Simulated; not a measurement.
## RbBi: relaxation step by step

The guess for RbBi was made by a generator: close-packed layers stacked AB (P-6m2, No. 187) (elements of the layers in order: Rb Bi). Its size is a rough estimate.

```
Rb Bi
1.0
     4.69248    0.00000    0.00000
    -2.34624    4.06380    0.00000
     0.00000    0.00000    6.49077
Rb Bi
1 1
Direct
  0.00000 0.00000 0.00000
  0.33333 0.66667 0.50000
```

Computed with DFT PBE, scalar-relativistic, plane waves, PAW. Cutoff 420 eV, Gaussian smearing, Γ-centred meshes. Cell and atoms relax on a converged mesh. In metals the finer mesh still leaves noise of several meV/atom or more. The steps can't lower the symmetry of their start. No spin polarisation.

Steps on the 12×12×10 mesh (2 atoms, 9 steps). The free energy counts from the last step; the plane-wave basis is renewed at times, which shifts energy and pressure.

| step | ΔF (meV/atom) | V (Å³/atom) | P (GPa) |
| --- | --- | --- | --- |
| 1 | 301.5 | 61.89 | -2.60 |
| 2 | 220.5 | 56.93 | -2.48 |
| 3 | 115.5 | 50.22 | -2.05 |
| 4 | 39.8 | 44.63 | -1.26 |
| 5 | 1.2 | 39.96 | -0.11 |
| 6 | -0.5 | 38.95 | 0.18 |
| 7 | -0.7 | 39.47 | -0.05 |
| 8 | -0.7 | 39.38 | 0.00 |
| 9 | 0.0 | 39.38 | -0.01 |

The relaxed structure, after a last relaxation on the converged mesh:

```
CELL_PARAMETERS angstrom
3.82470 0.00000 0.00000
-1.91235 3.31229 0.00000
0.00000 0.00000 6.21665
ATOMIC_POSITIONS crystal
Rb 0.00000 0.00000 0.00000
Bi 0.33333 0.66667 0.50000
```

The symmetry stays P-6m2 (No. 187). The volume per atom shrinks by 36.4 %, from 61.9 to 39.4 Å³. The shortest distance goes from 4.23 Å (Rb–Bi) to 3.81 Å (Rb–Bi). The ratio c/a of the conventional cell changes by a factor of 1.18. The energy falls by about 0.33 eV/atom (the start's value is from the coarse mesh). Rb is surrounded by 6 Bi at 3.81 Å and 6 Rb at 3.82 Å; Bi is surrounded by 6 Rb at 3.81 Å and 6 Bi at 3.82 Å.

For RbBi, the volume per atom is 39.38 Å³, the density is 6.21 g/cm³ and the formation energy is −0.10 eV/atom. The gap on the 18×18×10 mesh of the 2-atom cell is 0 eV (a metal).

Energies over the elements count from the elements' standard structures at the same level, with no fitted energy shifts.

The last run used Gaussian smearing of 0.10 eV. These runs have no spin–orbit coupling, which can matter for Bi. Symmetry constrained the relaxation, so the result can be a saddle point. In all, the 3 runs took 4.5 min on 1 thread of Arm Neoverse V2, on a shared host.
